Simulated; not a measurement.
The relaxed structure here is a generated cell of Y: the first start was made by placing the elements on the sites of a structure type, and the end was not matched to a known phase here, so it may be hypothetical. Known forms of Y include space group No. 194.

The end point of a relaxation of Y. Calculation: PBEsol (plane waves to 420 eV, PAW, scalar-relativistic).

```xyz
2
Lattice="-3.0397 3.0397 1.6801 3.0397 -3.0397 1.6801 3.0397 3.0397 -1.6801" Properties=species:S:1:pos:R:3 pbc="T T T"
Y      0.0000     3.0397     0.8401
Y      0.0000     0.0000     0.0000
```

Task: Determine the symmetry and give the standard cell with its independent sites.

Result: Space group I4₁/amd, origin choice 1 (No. 141); a = b = 6.0793 Å, c = 3.3603 Å, α = β = γ = 90.00°

```csv
atom,site,symmetry,x,y,z
Y,4a,-4m2,0.0000,0.0000,0.0000
```

This is the AFLOW prototype A_tI4_141_a (A5, as in Sn).

Task: Give the shortest distances between elements (the closest pairs, up to four, under 3.6 Å).

Result: Y–Y 3.15 Å.

* **Volume per atom**: 31.05 Å³
* **Density**: 4.76 g/cm³
* **Band gap**: no gap (metallic)
* **Density of states at the Fermi level**: about 2.1 states/eV/atom (0.05 eV Fermi–Dirac broadening, 16×16×16 k-mesh)

No spin polarisation in the result.

The run could not lose the symmetry of its start, so the end can be a saddle point.

All atoms sit on sites fixed by symmetry, so only the cell could relax.
